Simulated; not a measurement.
Input file for the unnamed code:

Unnamed-code input:
```yaml
crystal:
  lattice:
    - [0.0, 2.639, 2.639]
    - [2.639, 0.0, 2.639]
    - [2.639, 2.639, 0.0]
  atoms:
    - { symbol: Ru, position: [0.0, 0.0, 0.0] }
    - { symbol: Zr, position: [0.5, 0.5, 0.5] }
kpoints:
  mp_grid: { grid: [11, 11, 11] }
basis: { xc_grid: 2 }
hamiltonian:
  xc: pbe
  pseudopotentials: { kind: paw }
scf:
  occupations: { method: gaussian, width: 0.1 }
relax:
  f_tol: 0.02
  max_steps: 150
  cell: {}
output: { eigenvalues: true }
```

Output (shortened):

```
Relaxation: its limit of steps is 150 (relax.max_steps)
Pseudopotentials: kind: paw
Pseudopotential: Ru, paw, valence charge 16
Pseudopotential: Zr, paw, valence charge 12
Functional definition: PBE
Crystal: 2 atoms, lattice volume = 36.758 Å³
Basis set: ecut = 420 eV, 725 PW (Γ), exchange–correlation on 50×50×50 points (8 copies of the dense FFT grid, shifted against one another)
Bands: 18, of which v1, the nominal top of the filled ones, is band 14 counted from 1 (13 counted from 0)
Symmetry: 48 space group operations
Space group: Fm-3m (ITA 225), of the structure as read, at distance tolerance 3.3e-5 Å
k-points: 56 of 1331
Initial wavefunctions: pseudopotential atomic-orbital guess
Eigensolver: davidson
Functional: x = pbe(κ = 0.804, μ = 0.2195149727645171), c = pbe(β = 0.06672455060314922)
all-band conjugate gradients solve this SCF's bands
SCF 1 converged in 6 iterations: F = -10062.391647 eV  dr2 = 1.93e-8
relax step   1: F+E_penalty+E_count = -10062.39164704 eV  Δ(F+E_penalty+E_count) = +0.000e0 eV  max|allowed force component| = 0.0 eV/Å  Δτ_max = 0.0000 Å  P = +6.797 GPa  Ω = 36.758 Å³  (6 SCF iters, dr2 threshold 1.00e-7 eV, accepted)
density extrapolation: transplant  |δρ|_rms = 4.135e-2 e/Å³  SAD shift = 9.391e-2 e/Å³
Crystal: 2 atoms, lattice volume = 40.103 Å³
Basis set: ecut = 420 eV, 749 PW (Γ), exchange–correlation on 50×50×50 points (8 copies of the dense FFT grid, shifted against one another)
Initial density: handed on by an earlier stage of this run
Initial wavefunctions: those handed on with the density
SCF 2 converged in 7 iterations: F = -10062.395258 eV  dr2 = 3.41e-9
relax step   2: F+E_penalty+E_count = -10062.39525792 eV  Δ(F+E_penalty+E_count) = -3.611e-3 eV  max|allowed force component| = 0.0 eV/Å  Δτ_max = 0.0000 Å  P = -5.448 GPa  Ω = 40.103 Å³  energy of the carried Pulay correction = -9.254e-4 eV  (7 SCF iters, …
density extrapolation: transplant  |δρ|_rms = 3.949e-2 e/Å³  SAD shift = 4.218e-2 e/Å³
Crystal: 2 atoms, lattice volume = 38.542 Å³
SCF 3 converged in 6 iterations: F = -10062.425073 eV  dr2 = 1.24e-8
relax step   3: F+E_penalty+E_count = -10062.42507310 eV  Δ(F+E_penalty+E_count) = -2.982e-2 eV  max|allowed force component| = 0.0 eV/Å  Δτ_max = 0.0000 Å  P = -0.414 GPa  Ω = 38.542 Å³  energy of the carried Pulay correction = -5.039e-4 eV  (6 SCF iters, …
density extrapolation: transplant  |δρ|_rms = 4.032e-2 e/Å³  SAD shift = 3.440e-3 e/Å³
Crystal: 2 atoms, lattice volume = 38.419 Å³
SCF 4 converged in 6 iterations: F = -10062.425255 eV  dr2 = 7.87e-11
relax step   4: F+E_penalty+E_count = -10062.42525529 eV  Δ(F+E_penalty+E_count) = -1.822e-4 eV  max|allowed force component| = 0.0 eV/Å  Δτ_max = 0.0000 Å  P = +0.029 GPa  Ω = 38.419 Å³  energy of the carried Pulay correction = -4.700e-4 eV  (6 SCF iters, …
Crystal: 2 atoms, lattice volume = 38.419 Å³
Basis set: ecut = 420 eV, 749 PW (Γ), exchange–correlation on 54×54×54 points (8 copies of the dense FFT grid, shifted against one another)
Initial wavefunctions: pseudopotential atomic-orbital guess (no wavefunctions were taken with the density)
SCF 5 converged in 9 iterations: F = -10062.425688 eV  dr2 = 6.64e-18
relax step   5: F+E_penalty+E_count = -10062.42568762 eV  Δ(F+E_penalty+E_count) = -4.323e-4 eV  max|allowed force component| = 0.0 eV/Å  Δτ_max = 0.0000 Å  P = +0.023 GPa  Ω = 38.419 Å³  stress off target by 2.34e-2 GPa  SCF on the basis re-selected at this …
SCF converged after 9 iterations
Stability not checked: this state was not tested for a lower state beside it, because too few of the mixer's solves of this state at the end of the SCF gave a …
Free energy (F): -10062.425688 eV
Harris-Foulkes:  -10062.425688 eV  (|F-HF|=1.82e-12)
Internal energy: -10062.417872 eV  (E = F + TS)
E sigma→0 (E₀):  -10062.421780 eV
Entropy (-TS):   -0.007816 eV (-3.908 meV/atom)
Fermi energy:    16.055557 eV
--- Per-component energies (eV) ---
  E_band       = -222.073580
  E_kinetic    = 853.696116
  E_local      = -2325.316126  (includes V_loc(G=0)·N_el)
  E_nonlocal   = 426.770568
  E_hartree    = 779.519744
  E_xc         = -352.715692
  E_vxc        = -430.754266  (∫ρ·V_xc dr)
  E_paw        = -6416.779558  (= ΣΔE_a)
  E_vpaw       = -305.509204  (= ΣTr[D̂ρ^β])
  E_aug_tail   = -0.000156  (compensation charges beyond the density's cutoff)
  E_ewald      = -3027.592769
  E_smearing   = -0.007816  (= −TS)
  E_closure    = 0.000000  (closes the sum)
  Σ components = -10062.425688   (vs F -10062.425688, Δ=0.00e0)
--- Forces (eV/Å), atoms counted from 1 ---
  atom   1  Ru     0.00000000     0.00000000     0.00000000
  atom   2  Zr     0.00000000     0.00000000     0.00000000
  max |Σ_I F_I| component: 0.0 eV/Å
--- Stress (GPa, compression-positive) ---
        0.023436       0.000000       0.000000
        0.000000       0.023436       0.000000
        0.000000       0.000000       0.023436
  P = ⅓ Tr σ = 0.0234 GPa (0.234 kbar)
  The stress holds the Pulay correction. Without it, at fixed plane waves, as pw.x and ABINIT print it: P = -0.0177 GPa
  The stress includes an estimate of the error left by incomplete SCF convergence (largest component 0.0000 GPa).
--- Band table (eV; the first three rows and the last of 56) ---
  k-point 0: bands = ["-55.3951", "-32.4351", "-25.4836", "-25.4836", "-25.4836", "-10.4025", "-10.4025", "-10.4025", "10.4433", "12.8802", "12.8802", "13.2250", "13.2250", "13.2250", "20.4562", "20.4562", "20.4562", "22.7366"]
  k-point 1: bands = ["-55.3950", "-32.4352", "-25.4837", "-25.4837", "-25.4831", "-10.4209", "-10.4087", "-10.4087", "10.6267", "12.9900", "12.9900", "13.2236", "13.3296", "13.3296", "20.2037", "20.3287", "20.3287", "22.2323"]
  k-point 2: bands = ["-55.3946", "-32.4355", "-25.4840", "-25.4840", "-25.4819", "-10.4701", "-10.4254", "-10.4254", "11.1543", "13.2405", "13.3121", "13.3121", "13.6334", "13.6334", "19.5654", "19.9019", "19.9019", "21.2071"]
  k-point 55: bands = ["-55.3927", "-32.4228", "-25.5086", "-25.5046", "-25.4818", "-10.5273", "-10.5145", "-10.4970", "13.0982", "13.5817", "13.8644", "14.0801", "15.6044", "15.9194", "17.3969", "18.2776", "18.6853", "19.6314"]
  band table: 18 of 18 bands, residual norms ≤ 1.0e-3 eV
--- Relaxed structure (4 steps of the walk, 4 accepted, 1 SCFs on fresh bases) ---
  F+E_penalty+E_count = -10062.42568762 eV   max|allowed force component| = 0.0 eV/Å   (the final SCF, on the basis selected at the relaxed cell)
to start a new deck from the relaxed geometry:
  cell:  # Å, volume = 38.4194 Å³
    - [0.0, 2.678183333747731, 2.678183333747731]
    - [2.678183333747731, 0.0, 2.678183333747731]
    - [2.678183333747731, 2.678183333747731, 0.0]
  atoms:
    - { symbol: Ru, position: [0.0, 0.0, 0.0] }
    - { symbol: Zr, position: [0.5000000000000001, 0.5000000000000001, 0.5000000000000001] }
```

Cost: around 9 core-seconds (rough) on shared cores.

The start of the workflow was typed in or built on a structure type; neither database checked (COD, Materials Project) lists it. COD files the formula under space group No. 221. Its standing as an ambient phase is unchecked. Symmetry was held in the PBE relaxation; its stability against distortions is not shown here. The run is not spin-polarised. Spin–orbit coupling is left out wherever it is not named.

Potentials: the later of the program's two PAW sets.

The unnamed code is a plane-wave DFT program.
